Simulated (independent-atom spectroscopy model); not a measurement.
**TaRh₂: ion backscattering**

Material: TaRh₂, density 14.217 g/cm³ (from a DFT-relaxed cell). Simulated ion backscattering from a thin film (Rutherford cross sections with L'Ecuyer screening, mean atomic weights, no energy loss or resonances); ideal resolution, and atoms about as light as the ion give no peak.

Conditions: 1.5 MeV ⁴He ions, scattering angle 150°.

| energy (keV) | assignment | relative intensity | kinematic factor | cross section (b/sr) |
| --- | --- | --- | --- | --- |
| 1297 | Rh | 76.6 | 0.8648 | 5.29 |
| 1381 | Ta | 100.0 | 0.9207 | 13.8 |
